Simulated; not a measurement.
Level of theory: DFT PBE, scalar-relativistic, plane waves, PAW.

Structure of Ca₅Mg:

```
Ca Mg
1.0
     5.40754    0.00000    0.00000
     0.00000    2.65249    8.00638
     0.00000   -2.65249    8.00638
Ca Mg
5 1
Cartesian
  0.0000 0.0000 0.5143
  0.0000 0.0000 11.1198
  0.0000 0.0000 5.7134
  2.7038 0.0000 13.6674
  2.7038 0.0000 8.5722
  2.7038 0.0000 3.1136
```

Cutoff 420 eV; k points 6×10×10 on the computed 6-atom cell (Γ-centred); Gaussian smearing, width 0.10 eV; no spin polarisation.

Levels along Γ–Y–C0 | Σ0–Γ–Z–A0 | E0–T–Y | Γ–S–R–Z–T, in eV from the Fermi level, sorted by energy at each point. Points in fractions of the primitive reciprocal vectors: Γ (0.000 0.000 0.000), Y (0.000 -0.500 -0.500), C0 (0.000 -0.277 -0.723), Σ0 (0.000 0.277 -0.277), Z (-0.500 0.000 0.000), A0 (-0.500 0.277 -0.277), E0 (-0.500 -0.277 -0.723), T (-0.500 -0.500 -0.500), S (0.000 0.000 -0.500), R (-0.500 0.000 -0.500).
| point | k (1/Å, with 2π) | band 28 | band 29 | band 30 | band 31 | band 32 | band 33 | band 34 |
| --- | --- | --- | --- | --- | --- | --- | --- | --- |
| Γ | 0.000 | -0.46 | -0.07 | 0.34 | 0.47 | 0.54 | 0.79 | 0.93 |
| - | 0.056 | -0.45 | -0.09 | 0.34 | 0.49 | 0.53 | 0.80 | 0.91 |
| - | 0.112 | -0.41 | -0.13 | 0.35 | 0.51 | 0.51 | 0.83 | 0.87 |
| - | 0.168 | -0.36 | -0.17 | 0.36 | 0.49 | 0.53 | 0.83 | 0.88 |
| - | 0.224 | -0.29 | -0.17 | 0.38 | 0.47 | 0.51 | 0.78 | 0.85 |
| - | 0.280 | -0.23 | -0.13 | 0.39 | 0.45 | 0.48 | 0.75 | 0.82 |
| - | 0.336 | -0.17 | -0.09 | 0.40 | 0.44 | 0.46 | 0.72 | 0.80 |
| Y | 0.392 | -0.11 | -0.10 | 0.41 | 0.43 | 0.45 | 0.72 | 0.79 |
| - | 0.468 | -0.16 | -0.10 | 0.35 | 0.40 | 0.52 | 0.73 | 0.80 |
| - | 0.543 | -0.25 | -0.07 | 0.29 | 0.38 | 0.54 | 0.76 | 0.82 |
| - | 0.618 | -0.25 | -0.03 | 0.17 | 0.36 | 0.59 | 0.73 | 0.82 |
| - | 0.694 | -0.18 | -0.03 | 0.00 | 0.34 | 0.67 | 0.70 | 0.88 |
| - | 0.769 | -0.25 | -0.13 | -0.04 | 0.32 | 0.68 | 0.85 | 0.94 |
| - | 0.844 | -0.48 | -0.31 | 0.08 | 0.31 | 0.73 | 0.96 | 1.00 |
| C0 | 0.920 | -0.72 | -0.53 | 0.18 | 0.31 | 0.75 | 0.95 | 1.03 |
| Σ0 | 0.920 | -0.72 | -0.53 | 0.18 | 0.31 | 0.75 | 0.95 | 1.03 |
| - | 1.014 | -1.00 | -0.83 | 0.23 | 0.32 | 0.75 | 0.93 | 1.04 |
| - | 1.107 | -1.24 | -1.11 | 0.17 | 0.34 | 0.75 | 0.92 | 1.00 |
| - | 1.201 | -1.30 | -1.06 | 0.03 | 0.35 | 0.75 | 0.92 | 0.94 |
| - | 1.295 | -0.99 | -0.67 | -0.12 | 0.36 | 0.76 | 0.91 | 0.93 |
| - | 1.389 | -0.58 | -0.34 | -0.19 | 0.36 | 0.77 | 0.91 | 0.94 |
| - | 1.483 | -0.45 | -0.14 | 0.08 | 0.34 | 0.78 | 0.88 | 0.92 |
| Γ | 1.577 | -0.46 | -0.07 | 0.34 | 0.47 | 0.54 | 0.79 | 0.93 |
| - | 1.660 | -0.57 | -0.06 | 0.27 | 0.51 | 0.53 | 0.80 | 0.99 |
| - | 1.743 | -0.86 | -0.02 | 0.17 | 0.51 | 0.52 | 0.83 | 0.89 |
| - | 1.826 | -1.22 | 0.00 | 0.03 | 0.49 | 0.56 | 0.80 | 0.88 |
| - | 1.909 | -1.46 | -0.19 | -0.05 | 0.46 | 0.65 | 0.78 | 0.93 |
| - | 1.992 | -1.32 | -0.43 | -0.21 | 0.44 | 0.77 | 0.87 | 0.97 |
| - | 2.075 | -1.11 | -0.69 | -0.41 | 0.42 | 0.87 | 0.99 | 1.02 |
| Z | 2.158 | -0.99 | -0.86 | -0.54 | 0.42 | 0.91 | 0.99 | 1.09 |
| - | 2.252 | -0.96 | -0.83 | -0.51 | 0.31 | 0.77 | 0.81 | 0.83 |
| - | 2.345 | -0.88 | -0.75 | -0.44 | 0.08 | 0.47 | 0.50 | 0.52 |
| - | 2.439 | -0.75 | -0.62 | -0.35 | -0.12 | 0.13 | 0.17 | 0.20 |
| - | 2.533 | -0.60 | -0.47 | -0.34 | -0.22 | -0.20 | -0.15 | 0.00 |
| - | 2.627 | -0.64 | -0.63 | -0.59 | -0.27 | -0.20 | -0.16 | 0.09 |
| - | 2.721 | -0.98 | -0.93 | -0.90 | -0.08 | -0.04 | 0.03 | 0.26 |
| A0 | 2.815 | -1.25 | -1.20 | -1.11 | 0.13 | 0.15 | 0.28 | 0.44 |
| E0 | 2.815 | -1.25 | -1.20 | -1.11 | 0.13 | 0.15 | 0.28 | 0.44 |
| - | 2.890 | -1.41 | -1.23 | -0.88 | 0.28 | 0.32 | 0.49 | 0.58 |
| - | 2.966 | -1.60 | -0.94 | -0.59 | 0.44 | 0.45 | 0.69 | 0.70 |
| - | 3.041 | -1.76 | -0.62 | -0.33 | 0.51 | 0.59 | 0.81 | 0.84 |
| - | 3.116 | -1.89 | -0.30 | -0.12 | 0.52 | 0.71 | 0.90 | 0.91 |
| - | 3.192 | -1.98 | -0.01 | 0.01 | 0.52 | 0.74 | 0.97 | 0.98 |
| - | 3.267 | -2.04 | 0.03 | 0.27 | 0.51 | 0.69 | 1.04 | 1.05 |
| T | 3.342 | -2.06 | 0.04 | 0.40 | 0.51 | 0.64 | 1.07 | 1.09 |
| - | 3.425 | -1.75 | 0.00 | 0.40 | 0.52 | 0.58 | 1.06 | 1.08 |
| - | 3.508 | -1.37 | -0.11 | 0.41 | 0.45 | 0.54 | 1.01 | 1.05 |
| - | 3.591 | -1.00 | -0.24 | 0.28 | 0.42 | 0.58 | 0.92 | 1.02 |
| - | 3.674 | -0.65 | -0.34 | 0.13 | 0.43 | 0.62 | 0.86 | 0.99 |
| - | 3.757 | -0.36 | -0.27 | 0.01 | 0.44 | 0.66 | 0.82 | 0.95 |
| - | 3.840 | -0.18 | -0.08 | 0.06 | 0.43 | 0.70 | 0.78 | 0.80 |
| Y | 3.923 | -0.11 | -0.10 | 0.41 | 0.43 | 0.45 | 0.72 | 0.79 |
| Γ | 3.923 | -0.46 | -0.07 | 0.34 | 0.47 | 0.54 | 0.79 | 0.93 |
| - | 4.012 | -0.45 | -0.13 | 0.13 | 0.34 | 0.78 | 0.85 | 0.92 |
| - | 4.101 | -0.54 | -0.28 | -0.13 | 0.35 | 0.76 | 0.90 | 0.94 |
| - | 4.191 | -0.91 | -0.47 | -0.12 | 0.36 | 0.73 | 0.89 | 0.93 |
| - | 4.280 | -1.02 | -0.72 | 0.02 | 0.35 | 0.69 | 0.91 | 0.93 |
| - | 4.369 | -1.11 | -0.65 | 0.16 | 0.34 | 0.62 | 0.93 | 0.97 |
| - | 4.458 | -1.38 | -0.38 | 0.21 | 0.32 | 0.58 | 0.95 | 1.00 |
| S | 4.547 | -1.61 | -0.22 | 0.15 | 0.31 | 0.59 | 0.96 | 1.00 |
| - | 4.630 | -1.58 | -0.20 | 0.15 | 0.22 | 0.51 | 0.88 | 0.98 |
| - | 4.713 | -1.51 | -0.16 | -0.08 | 0.22 | 0.31 | 0.71 | 0.83 |
| - | 4.796 | -1.40 | -0.39 | -0.16 | 0.12 | 0.27 | 0.52 | 0.59 |
| - | 4.879 | -1.25 | -0.69 | -0.38 | 0.12 | 0.22 | 0.33 | 0.46 |
| - | 4.962 | -1.08 | -0.90 | -0.70 | 0.04 | 0.04 | 0.25 | 0.54 |
| - | 5.045 | -1.05 | -0.96 | -0.85 | -0.20 | -0.10 | 0.35 | 0.64 |
| R | 5.128 | -1.25 | -0.95 | -0.76 | -0.33 | -0.16 | 0.40 | 0.70 |
| - | 5.217 | -1.00 | -0.92 | -0.77 | -0.28 | -0.11 | 0.30 | 0.55 |
| - | 5.306 | -0.84 | -0.82 | -0.60 | -0.16 | 0.01 | 0.13 | 0.32 |
| - | 5.395 | -0.87 | -0.66 | -0.23 | -0.12 | 0.05 | 0.12 | 0.22 |
| - | 5.484 | -0.89 | -0.61 | -0.17 | -0.09 | 0.15 | 0.33 | 0.42 |
| - | 5.574 | -0.89 | -0.73 | -0.35 | 0.12 | 0.49 | 0.58 | 0.65 |
| - | 5.663 | -0.88 | -0.87 | -0.48 | 0.33 | 0.78 | 0.84 | 0.87 |
| Z | 5.752 | -0.99 | -0.86 | -0.54 | 0.42 | 0.91 | 0.99 | 1.09 |
| - | 5.808 | -0.98 | -0.77 | -0.43 | 0.42 | 0.90 | 0.99 | 1.09 |
| - | 5.864 | -1.19 | -0.52 | -0.27 | 0.41 | 0.89 | 1.00 | 1.05 |
| - | 5.920 | -1.40 | -0.27 | -0.13 | 0.41 | 0.89 | 0.99 | 1.01 |
| - | 5.976 | -1.61 | -0.04 | -0.02 | 0.41 | 0.91 | 0.93 | 1.03 |
| - | 6.032 | -1.81 | 0.02 | 0.20 | 0.40 | 0.82 | 0.99 | 1.05 |
| - | 6.088 | -1.98 | 0.04 | 0.39 | 0.40 | 0.72 | 1.05 | 1.07 |
| T | 6.144 | -2.06 | 0.04 | 0.40 | 0.51 | 0.64 | 1.07 | 1.09 |

Cost: 1 run of about 4.2 core-minutes, on Intel Xeon 6975P-C (Granite Rapids) (shared hosts).